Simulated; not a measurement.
A relaxation computed with an electronic-structure code, from input to last step.

```yaml
crystal:
  lattice:
    - [7.2749219655, 0.0, 0.0]
    - [-3.6374609828, 6.3002672327, 0.0]
    - [0.0, 0.0, 6.2153418569]
  atoms:
    - { symbol: Cs, position: [0.3333333333, 0.6666666667, 0.75] }
    - { symbol: Cs, position: [0.6666666667, 0.3333333333, 0.25] }
    - { symbol: Ag, position: [0.0, 0.0, 0.5] }
    - { symbol: Ag, position: [0.0, 0.0, 0.0] }
    - { symbol: Cl, position: [0.146, 0.2919999999, 0.25] }
    - { symbol: Cl, position: [0.854, 0.146, 0.75] }
    - { symbol: Cl, position: [0.854, 0.7080000001, 0.75] }
    - { symbol: Cl, position: [0.146, 0.854, 0.25] }
    - { symbol: Cl, position: [0.7080000001, 0.854, 0.25] }
    - { symbol: Cl, position: [0.2919999999, 0.146, 0.75] }
basis:
  ecutwfc: 420
kpoints:
  mp_grid: { grid: [3, 3, 4] }
hamiltonian:
  xc: pbe
scf:
  occupations: { method: gaussian, width: 0.1 }
  lower_state_search: "off"
output:
  forces: true
  stress: true
  eigenvalues: true
relax:
  adjacent_minimum: "off"
  f_tol: 0.04
  max_steps: 70
  cell: { stress_tol: 0.4 }
```

```bash
dft run input.yaml --threads 1 --pin off --max-ram 2560MiB --backend cpu --events-out ev --progress --plain --runs-dir out
```

Method: DFT PBE, scalar-relativistic, plane waves, PAW.

Of 5 frames 4 are shown, positions in Å and forces in eV/Å; the SCF threshold varies from step to step. Steps run on the plane waves of an earlier cell, with a Pulay correction in the pressure. The basis is chosen afresh for the last frame, the zero of the energies, and at times for earlier ones too; energy and pressure can step there, also at an unchanged geometry. Where two frames share a geometry here, they differ by under 2 meV/atom and 0.3 GPa.

```xyz
10
Lattice="7.2749 0.0000 0.0000 -3.6375 6.3003 0.0000 0.0000 0.0000 6.2153" Properties=species:S:1:pos:R:3:forces:R:3 pbc="T T T" step=1 free_energy_over_end_meV_per_atom=197.38 pressure_GPa=8.59
Cs    0.0000    4.2002    4.6615    0.0000    0.0000    0.0000
Cs    3.6375    2.1001    1.5538    0.0000    0.0000    0.0000
Ag    0.0000    0.0000    3.1077    0.0000    0.0000    0.0000
Ag    0.0000    0.0000    0.0000    0.0000    0.0000    0.0000
Cl    0.0000    1.8397    1.5538    0.0000    2.6501    0.0000
Cl    5.6817    0.9198    4.6615   -2.2951    1.3251    0.0000
Cl    3.6375    4.4606    4.6615    0.0000   -2.6501    0.0000
Cl   -2.0443    5.3804    1.5538    2.2951   -1.3251    0.0000
Cl    2.0443    5.3804    1.5538   -2.2951   -1.3251    0.0000
Cl    1.5932    0.9198    4.6615    2.2951    1.3251    0.0000
10
Lattice="7.3310 0.0000 0.0000 -3.6655 6.3488 0.0000 0.0000 0.0000 6.3058" Properties=species:S:1:pos:R:3:forces:R:3 pbc="T T T" step=2 free_energy_over_end_meV_per_atom=8.16 pressure_GPa=1.40
Cs    0.0000    4.2325    4.7294    0.0000    0.0000    0.0000
Cs    3.6655    2.1163    1.5765    0.0000    0.0000    0.0000
Ag    0.0000    0.0000    3.1529    0.0000    0.0000    0.0000
Ag    0.0000    0.0000    0.0000    0.0000    0.0000    0.0000
Cl    0.0000    2.0517    1.5765    0.0000    0.3985    0.0000
Cl    5.5541    1.0259    4.7294   -0.3451    0.1993    0.0000
Cl    3.6655    4.2971    4.7294    0.0000   -0.3985    0.0000
Cl   -1.8886    5.3229    1.5765    0.3451   -0.1993    0.0000
Cl    1.8886    5.3229    1.5765   -0.3451   -0.1993    0.0000
Cl    1.7769    1.0259    4.7294    0.3451    0.1993    0.0000
10
Lattice="7.3502 0.0000 0.0000 -3.6751 6.3655 0.0000 0.0000 0.0000 6.3367" Properties=species:S:1:pos:R:3:forces:R:3 pbc="T T T" step=3 free_energy_over_end_meV_per_atom=1.33 pressure_GPa=0.50
Cs    0.0000    4.2436    4.7525    0.0000    0.0000    0.0000
Cs    3.6751    2.1218    1.5842    0.0000    0.0000    0.0000
Ag    0.0000    0.0000    3.1683    0.0000    0.0000    0.0000
Ag    0.0000    0.0000    0.0000    0.0000    0.0000    0.0000
Cl    0.0000    2.0884    1.5842    0.0000    0.1436    0.0000
Cl    5.5416    1.0442    4.7525   -0.1244    0.0718    0.0000
Cl    3.6751    4.2771    4.7525    0.0000   -0.1436    0.0000
Cl   -1.8665    5.3213    1.5842    0.1244   -0.0718    0.0000
Cl    1.8665    5.3213    1.5842   -0.1244   -0.0718    0.0000
Cl    1.8086    1.0442    4.7525    0.1244    0.0718    0.0000
10
Lattice="7.3502 0.0000 0.0000 -3.6751 6.3655 0.0000 0.0000 0.0000 6.3713" Properties=species:S:1:pos:R:3:forces:R:3 pbc="T T T" step=5 free_energy_over_end_meV_per_atom=0.00 pressure_GPa=0.05
Cs    0.0000    4.2436    4.7785    0.0000    0.0000    0.0000
Cs    3.6751    2.1218    1.5928    0.0000    0.0000    0.0000
Ag    0.0000    0.0000    3.1857    0.0000    0.0000    0.0000
Ag    0.0000    0.0000    0.0000    0.0000    0.0000    0.0000
Cl    0.0000    2.1065    1.5928    0.0000    0.0147    0.0000
Cl    5.5259    1.0533    4.7785   -0.0127    0.0074    0.0000
Cl    3.6751    4.2589    4.7785    0.0000   -0.0147    0.0000
Cl   -1.8508    5.3122    1.5928    0.0127   -0.0074    0.0000
Cl    1.8508    5.3122    1.5928   -0.0127   -0.0074    0.0000
Cl    1.8243    1.0533    4.7785    0.0127    0.0074    0.0000
```

The start puts this composition into another compound's structure type, which needn't suit it. At the end the space group is P6_3/mmc (tolerance 0.05 Å).

Time: 48 s on 1 thread of Arm Neoverse V2, on a shared host, peak memory 0.57 GiB.

The k mesh is coarse.